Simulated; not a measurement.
## MoS2 with phosphorus replacing S: field gradients at two levels of theory

Cell: a supercell of MoS2 (space group P6_3/mmc) built from a COD entry, with the ions relaxed around the defect (PBE).

```
Mo P S
1.0
     9.50700    0.00000    0.00000
    -3.16900    5.48887    0.00000
     0.00000    0.00000   12.32400
Mo P S
12 1 23
Direct
  0.11112 0.33335 0.25060
  0.11119 0.83338 0.25043
  0.44434 0.33324 0.25037
  0.44432 0.83325 0.25038
  0.77779 0.33317 0.25030
  0.77786 0.83356 0.25027
  0.22176 0.16699 0.75025
  0.22174 0.66567 0.75035
  0.55578 0.16685 0.75015
  0.55627 0.66715 0.74971
  0.88957 0.16723 0.74998
  0.88834 0.66622 0.74930
  0.11138 0.33372 0.61810
  0.11110 0.83322 0.62307
  0.44354 0.33309 0.62330
  0.44344 0.83210 0.62349
  0.77833 0.33269 0.62292
  0.77905 0.83537 0.62287
  0.22211 0.16665 0.12359
  0.22211 0.66652 0.12358
  0.55549 0.16661 0.12348
  0.55551 0.66664 0.12352
  0.88910 0.16685 0.12349
  0.88898 0.66670 0.12357
  0.11095 0.33317 0.87635
  0.10893 0.83176 0.87650
  0.44526 0.33458 0.87638
  0.44541 0.83336 0.87637
  0.77793 0.33469 0.87639
  0.77798 0.83226 0.87633
  0.22214 0.16688 0.37766
  0.22213 0.66632 0.37766
  0.55548 0.16654 0.37724
  0.55565 0.66681 0.37721
  0.88911 0.16682 0.37760
  0.88877 0.66660 0.37722
```

Atoms are numbered from 1 in the order listed; like atoms form one site, named after its first atom.

First run. Method: Kohn–Sham DFT, PBE, plane waves and PAW, scalar-relativistic, 420 eV cutoff, Γ-centred 3×4×2 k-points, Fermi–Dirac smearing 0.01 eV, cell charge -1.

| site | atom | V_zz (10²¹ V/m²) | η |
| --- | --- | --- | --- |
| Mo7 | 7 | -8.56 | 0.03 |
| Mo8 | 8 | -8.58 | 0.03 |
| Mo9 | 9 | -7.13 | 0.20 |
| Mo10 | 10 | -7.04 | 0.14 |
| Mo11 | 11 | -8.38 | 0.08 |
| Mo12 | 12 | -6.96 | 0.10 |
| P | 13 | -6.01 | 0.01 |
| S14 | 14 | -5.29 | 0.16 |
| S15 | 15 | -5.19 | 0.14 |
| S25 | 25 | -5.04 | 0.01 |
| S26 | 26 | -4.66 | 0.01 |
| S30 | 30 | -4.87 | 0.21 |
| S31 | 31 | -5.07 | 0.02 |
| S35 | 35 | -5.08 | 0.02 |

Second run. The same atoms and settings, except that the functional is r2SCAN and the cutoff is 500 eV.

**Question.** What does the second run give?

**Answer.** 

| site | atom | V_zz | η | change of V_zz |
| --- | --- | --- | --- | --- |
| Mo7 | 7 | -8.64 | 0.05 | -0.08 |
| Mo8 | 8 | -8.66 | 0.05 | -0.08 |
| Mo9 | 9 | -7.23 | 0.21 | -0.10 |
| Mo10 | 10 | -7.16 | 0.13 | -0.12 |
| Mo11 | 11 | -8.46 | 0.12 | -0.08 |
| Mo12 | 12 | -7.11 | 0.09 | -0.15 |
| P | 13 | -6.24 | 0.01 | -0.23 |
| S14 | 14 | -5.38 | 0.16 | -0.09 |
| S15 | 15 | -5.28 | 0.14 | -0.09 |
| S25 | 25 | -5.05 | 0.01 | -0.01 |
| S26 | 26 | -4.72 | 0.01 | -0.06 |
| S30 | 30 | -4.93 | 0.22 | -0.06 |
| S31 | 31 | -5.17 | 0.02 | -0.10 |
| S35 | 35 | -5.19 | 0.01 | -0.11 |

The largest change of V_zz is on P, from -6.01 to -6.24. In per cent, |V_zz| changes by +1 to +2 on Mo, +4 on P, 0 to +2 on S (all sites that start above 0.5). The table leaves out 20 of the 34 sites, with |V_zz| up to 7.97; their tensors move by 0.10 at most along any direction. The statements above cover all sites.

The defect repeats with the cell of 36 atoms, so it feels its images: sites between two images don't show the values beside a lone defect, and zeros or small values of η there can come from the images' arrangement. Mo and S carry a gradient in the pure host already, so the values there aren't the defect's effect alone. A uniform background compensates the cell's charge. Without spin–orbit coupling (the program notes it for Mo) the gradients can shift by some per cent, and by up to a factor of two, as the program warns.

Time and hardware: of two timed runs behind this (inputs of 36 atoms), the shorter needed 3.1 min of wall time and the longer 4.1 min, on 4 threads of Arm Neoverse V1. Launch command: `dft run input.yaml --threads 4 --pin off --max-ram 8192MiB --backend cpu --events-out ev --progress --plain --runs-dir out`. The machines were shared with other jobs. The program was a development build.
